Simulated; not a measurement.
GaIr:
```
CELL_PARAMETERS angstrom
      2.97874     0.00000     0.00000
      0.00000     2.97874     0.00000
      0.00000     0.00000     3.12467
ATOMIC_POSITIONS crystal
  Ga 0.50000 0.50000 0.50000
  Ir 0.00000 0.00000 0.00000
```

Relaxed with r²SCAN. Special points in fractions of this cell's reciprocal vectors: Γ (0.000, 0.000, 0.000); X (0.000, 0.500, 0.000); M (0.500, 0.500, 0.000); Z (0.000, 0.000, 0.500); R (0.000, 0.500, 0.500); A (0.500, 0.500, 0.500).

List the band energies nearest the Fermi level at these points for the unnamed program at the r²SCAN level (PAW).

In eV from the Fermi level; about four levels below and three above (degenerate sets whole), none deeper than 8.9 eV; points with the same levels are listed once.

```
k                    below                above
-  -----------------------  -------------------
Γ  -5.16 -1.51 -1.51 -1.27       3.15 4.67 4.67
X  -4.75 -4.08 -3.49 -1.44      0.78 8.78 10.92
M  -3.29 -3.29 -2.92 -2.92       0.24 3.66 3.88
Z  -3.44 -3.44 -1.24 -0.16     9.13 11.71 11.71
R  -3.39 -2.64 -2.43 -0.17       2.97 3.80 9.31
A  -6.80 -6.80 -1.31 -0.11  0.32 3.63 3.68 3.68
```

Space group P4/mmm (nearly CsCl type). The cell is a constructed one: a structure type filled with these elements; the Crystallography Open Database files this formula in space group No. 221, but the cells were not matched. Whether it is the stable phase at ambient conditions was not checked. The cell is a tetragonal distortion of the cubic CsCl type (Pm-3m), with nearly zero stress along both axes; the cubic cell was not compared in energy. The cell was relaxed with r²SCAN under the symmetry of its start; whether a distortion lowers the energy is not shown. The run is not spin-polarised. Scalar-relativistic: spin–orbit coupling is off unless named, which matters more the heavier the elements.

Potentials: the earlier of the program's two PAW sets. The files were generated under PBE; for other functionals the program regenerates the frozen cores, and for LDA and PBEsol the local potential too.
